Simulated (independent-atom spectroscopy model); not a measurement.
# Sr₂BIN₂: microprobe k-ratios

Material: Sr₂BIN₂, density 3.824 g/cm³ (from a DFT-relaxed cell). k-ratios are calculated against notional pure-element standards by Monte Carlo with 8000 tracks; absorption is included, secondary fluorescence is not, and H to Be give no line. Absorption of lines under 1 keV comes from tables that are poor there, so their k-ratios are uncertain by tens of per cent; lines near an edge of the matrix are ill-defined too.

Beam 20 keV at normal incidence, take-off angle 40°.

| line | mass share (%) | k-ratio | k / mass fraction | escaping fraction | mean depth (nm) |
| --- | --- | --- | --- | --- | --- |
| Sr Lα | 51.4 | 0.406 | 0.79 | 0.57 | 750 |
| B Kα | 3.2 | 0.0129 | 0.41 | 0.05 | 830 |
| I Lα | 37.2 | 0.322 | 0.87 | 0.81 | 680 |
| N Kα | 8.2 | 0.0164 | 0.20 | 0.07 | 810 |

Run: 1.1 s of CPU time on 1 thread of Intel(R) Xeon(R) Processor @ 2.60GHz (shared host), peak memory 0.87 GiB. The time includes the standards where they had not yet been cached.
